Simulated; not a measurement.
FeBiO3 (cubic perovskite, Pm-3m), PBE (plane waves, PAW), all energies at zero smearing, with the estimated change up to a 700 eV cutoff added, with one set of potentials and settings (totals compare only within such a set). Cell of 5 atoms (1 Fe, 3 O, 1 Bi): -18577.146 eV.

```csv
element,reference phase,E (eV/atom)
Fe,"Im-3m, 1 atoms in the cell, spin-polarised",-4480.4888
O,"C2/m, 4 atoms in the cell, spin-polarised",-565.0000
Bi,"R-3m, 2 atoms in the cell",-12396.5536
```

Formation energy per atom, worked out: (-18577.146 − 1×(-4480.4888) − 3×(-565.0000) − 1×(-12396.5536))/5 = -1.021 eV/atom (-98 kJ per mol of atoms), at 0 K, without zero-point energy or fitted corrections.

The workflow started from an entry of the Crystallography Open Database (COD); the relaxed space group is not among those it files for this formula. It is not the phase usual at ambient conditions (space group No. 161). The cell was relaxed with PBE under the symmetry of its start; whether a distortion lowers the energy is not shown. The final state is ferromagnetic, chosen from 4 collinear starts compared on coarse meshes (ties went to the first, and starts can fall back to one state), not a proven ground state. No Hubbard U is applied. The references are the lowest solids computed at this level, not always the standard phases (solids in place of the gases). Scalar-relativistic: spin–orbit coupling is off unless named, which matters more the heavier the elements.

Potentials: the later of the program's two PAW sets.
